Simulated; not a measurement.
**Question.** YTiGe in space group P4/nmm (No. 129; Y on 2c, Ge on 2c, Ti on 2a) is relaxed with PBE (plane waves, PAW). What lattice parameters of the conventional cell result?

**Answer.** a = 4.061 Å, c = 7.685 Å.

**Question.** Give the free coordinates with the occupied sites.

**Answer.** In one choice of origin and axes:

| atom | site | symmetry | x | y | z |
|---|---|---|---|---|---|
| Y | 2c | 4mm | 0.0000 | 0.5000 | 0.3424 |
| Ge | 2c | 4mm | 0.5000 | 0.0000 | 0.2435 |
| Ti | 2a | -4m2 | 0.0000 | 0.0000 | 0.0000 |

**Question.** Is it a metal or does it have a gap at this level?

**Answer.** No gap at this level.

The workflow started from an entry of the Crystallography Open Database (COD), which files this formula under 2 space groups. Its standing as an ambient phase is unchecked. The PBE relaxation kept the symmetry of its start; whether a distortion lowers the energy is not shown. The run is not spin-polarised. Spin–orbit coupling is left out wherever it is not named.

Potentials: the later of the program's two PAW sets.
